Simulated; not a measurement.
According to r²SCAN+D4 in a plane-wave PAW code, TaS2 in the CdI2 type structure (P-3m1) relaxes to a = 3.370 Å, c = 6.013 Å. Ta has 6 nearest neighbours from 2.47 Å (octahedral); S has 3 nearest neighbours from 2.47 Å (trigonal pyramidal). Against the elements it lies at -1.20 eV/atom, with no fitted shifts.

Electronic character: metallic (no gap). Gap from r²SCAN+D4 with spin–orbit coupling: none (metallic).

The bulk modulus is 31.4 GPa. The relaxed-ion elastic constants in GPa are C11 = 173, C12 = 37.9, C13 = 9.5, C14 = -4.9, C33 = 39.1, C44 = 12.1. The elastic constants imply a Debye temperature near 256 K. The highest mode at Γ lies at 46.8 meV. Bader charges are Ta +1.97, S -0.98 e.

The r²SCAN+D4 relaxation kept the symmetry of its start; of distortions, only those at the zone centre were tested. The run is not spin-polarised. With an odd number of electrons in the cell and no spin polarisation, the count alone makes it a metal. As this level gives no gap, shear constants depend on the k-mesh and smearing (Fermi–Dirac, 0.1 eV here). The references are the lowest solids computed at this level, not always the standard phases. Scalar-relativistic: spin–orbit coupling is off unless named, which matters more the heavier the elements.

Potentials: the later of the program's two PAW sets.
